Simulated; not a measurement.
Unnamed-code input:

Unnamed-code input:
```yaml
crystal:
  lattice:
    - [0.0, 1.984952353, 1.984952353]
    - [1.984952353, 0.0, 1.984952353]
    - [1.984952353, 1.984952353, 0.0]
  atoms:
    - { symbol: Pt, position: [0.0, 0.0, 0.0] }
kpoints:
  mp_grid: { grid: [18, 18, 18] }
  band_path:
    path:
      - [[0.0, 0.0, 0.0], [0.5, 0.0, 0.5], [0.625, 0.25, 0.625]]  # Γ-X-U
      - [[0.375, 0.375, 0.75], [0.0, 0.0, 0.0], [0.5, 0.5, 0.5], [0.5, 0.25, 0.75], [0.5, 0.0, 0.5]]  # K-Γ-L-W-X
    npoints: 18
basis: { xc_grid: 2 }
hamiltonian:
  xc: pbe
  pseudopotentials: { paw: { folder: ./paw }, kind: paw }
scf:
  n_extra_bands: 8
  convergence: { dr2_threshold: 0.0000000001 }
  occupations: { method: gaussian, width: 0.1 }
checkpoint: { write: metal.run }
output:
  forces: true
  stress: true
  eigenvalues: true
  cutoff_correction: 700 eV
  dos:
    e_range: [-15.0, 12.0]
    de: 0.05
    nscf_kmesh: { grid: [27, 27, 27] }
    projected: { site_lists: { cell: [Pt] } }
```

Output (shortened):

```
Pseudopotentials: kind: paw
Pseudopotential: Pt, paw, valence charge 18
Functional definition: PBE
Crystal: 1 atoms, lattice volume = 15.642 Å³
Basis set: ecut = 420 eV, 331 PW (Γ), exchange–correlation on 40×40×40 points (8 copies of the dense FFT grid, shifted against one another)
Bands: 17, of which v1, the nominal top of the filled ones, is band 9 counted from 1 (8 counted from 0)
Symmetry: 48 space group operations
Space group: Fm-3m (ITA 225), of the structure as read, at distance tolerance 2.5e-5 Å
k-points: 195 of 5832
Initial density: superposition of atomic densities (chi_scale 0.1, normalization cell)
Initial wavefunctions: pseudopotential atomic-orbital guess
Eigensolver: davidson
Functional: x = pbe(κ = 0.804, μ = 0.2195149727645171), c = pbe(β = 0.06672455060314922)
SCF iter   1: F=—  HF=-12525.052591 eV  |F-HF|=—  |Δ(HF+E_count)|=         —  Δρ=8.45e-2  dr2=1.09e0  ethr=3.10e-3  ⟨swp⟩=5.0  Hψ=16178  notcnv=0  defer=11
all-band conjugate gradients solve this SCF's bands
preconditioner: auto → none
SCF iter   2: F=—  HF=-12524.767682 eV  |F-HF|=—  |Δ(HF+E_count)|=   2.85e-1  Δρ=3.95e-2  dr2=2.22e-1  ethr=3.10e-3  ⟨swp⟩=2.0  Hψ=5781  notcnv=0  defer=602
SCF iter   3: F=—  HF=-12524.708327 eV  |F-HF|=—  |Δ(HF+E_count)|=   5.94e-2  Δρ=4.80e-3  dr2=1.29e-3  ethr=1.24e-3  ⟨swp⟩=2.2  Hψ=4451  notcnv=0  defer=601
SCF iter   4: F=—  HF=-12524.709398 eV  |F-HF|=—  |Δ(HF+E_count)|=   1.07e-3  Δρ=3.26e-4  dr2=1.54e-5  ethr=7.16e-6  ⟨swp⟩=2.4  Hψ=5092  notcnv=0  defer=601
SCF iter   5: F=—  HF=-12524.709398 eV  |F-HF|=—  |Δ(HF+E_count)|=   1.16e-7  Δρ=9.67e-5  dr2=1.33e-6  ethr=8.57e-8  ⟨swp⟩=2.0  Hψ=3795  notcnv=0  defer=601
SCF iter   6: F=—  HF=-12524.709399 eV  |F-HF|=—  |Δ(HF+E_count)|=   5.75e-7  Δρ=9.68e-6  dr2=1.22e-8  ethr=7.38e-9  ⟨swp⟩=2.7  Hψ=4229  notcnv=0  defer=601
SCF iter   7: F=-12524.709399 eV  HF=-12524.709399 eV  |F-HF|=5.64e-11  |Δ(HF+E_count)|=   3.98e-9  Δρ=8.59e-7  dr2=7.67e-11  ethr=1.00e-12  ⟨swp⟩=7.9  Hψ=16843  notcnv=0
SCF 1 converged in 7 iterations: F = -12524.709399 eV  dr2 = 7.67e-11
NSCF: frozen V_eff on 110 k-points
NSCF: frozen V_eff on 560 k-points
SCF converged after 7 iterations
Free energy (F): -12524.709399 eV
Harris-Foulkes:  -12524.709399 eV  (|F-HF|=5.64e-11)
Internal energy: -12524.698146 eV  (E = F + TS)
E sigma→0 (E₀):  -12524.703772 eV
Entropy (-TS):   -0.011252 eV (-11.252 meV/atom)
Estimated correction to a cutoff of 700 eV: -0.002079 eV
Fermi energy:    22.288768 eV
--- Per-component energies (eV) ---
  E_band       = -145.469265
  E_kinetic    = 596.119204
  E_local      = -1472.283509  (includes V_loc(G=0)·N_el)
  E_nonlocal   = 203.690100
  E_hartree    = 557.641662
  E_xc         = -232.080204
  E_vxc        = -271.053621  (∫ρ·V_xc dr)
  E_paw        = -9483.690936  (= ΣΔE_a)
  E_vpaw       = -317.225532  (= ΣTr[D̂ρ^β])
  E_aug_tail   = 0.001169  (compensation charges beyond the density's cutoff)
  E_ewald      = -2694.095632
  E_smearing   = -0.011252  (= −TS)
  E_closure    =  0.000000  (closes the sum)
  Σ components = -12524.709399   (vs F -12524.709399, Δ=0.00e0)
  [band-id]    e_kinetic+e_local+e_nonlocal+2·e_hartree+e_vxc+e_vpaw+e_augmentation_tail = -145.468865   (vs E_band -145.469265, Δ=4.00e-4)
--- Forces (eV/Å), atoms counted from 1 ---
  atom   1  Pt     0.00000000     0.00000000     0.00000000
  max |Σ_I F_I| component: 0.0 eV/Å
--- Stress (GPa, compression-positive) ---
        0.000050       0.000000       0.000000
        0.000000       0.000050       0.000000
        0.000000       0.000000       0.000050
  P = ⅓ Tr σ = 0.0000 GPa (0.000 kbar)
  The stress holds the Pulay correction. Without it, at fixed plane waves, as pw.x and ABINIT print it: P = -0.0743 GPa
  The stress includes an estimate of the error left by incomplete SCF convergence (largest component -0.0016 GPa).
--- Band table (eV; the first three rows and the last of 195) ---
  k-point 0: bands = ["-76.1613", "-30.1034", "-30.1034", "-30.1034", "12.4523", "18.7040", "18.7040", "18.7040", "20.7391", "20.7391", "37.0078", "41.7413", "41.7413", "41.7413", "46.8626", "53.3189", "53.3189"]
  k-point 1: bands = ["-76.1604", "-30.1161", "-30.1053", "-30.1053", "12.5729", "18.6519", "18.7516", "18.7516", "20.7132", "20.7132", "37.1885", "41.0757", "41.9186", "41.9186", "47.5767", "51.8121", "52.6192"]
  k-point 2: bands = ["-76.1580", "-30.1527", "-30.1106", "-30.1106", "12.9241", "18.5176", "18.8759", "18.8759", "20.6581", "20.6581", "37.6763", "39.6805", "42.4326", "42.4326", "48.2063", "50.6046", "51.0603"]
  k-point 194: bands = ["-76.1245", "-30.3987", "-30.3579", "-30.2627", "16.8767", "17.5782", "18.4286", "20.4822", "22.7472", "29.1828", "29.6813", "31.0415", "34.0165", "45.9126", "46.9446", "48.3335", "53.2049"]
  band table: 17 of 17 bands, residual norms ≤ 1.0e-3 eV
```

Cost: roughly 12 core-seconds on shared cores.

Symmetry was held in the PBE relaxation. No spin polarisation was allowed. Spin–orbit coupling is left out wherever it is not named.

Potentials: the earlier of the program's two PAW sets.

The unnamed code is a plane-wave DFT program.
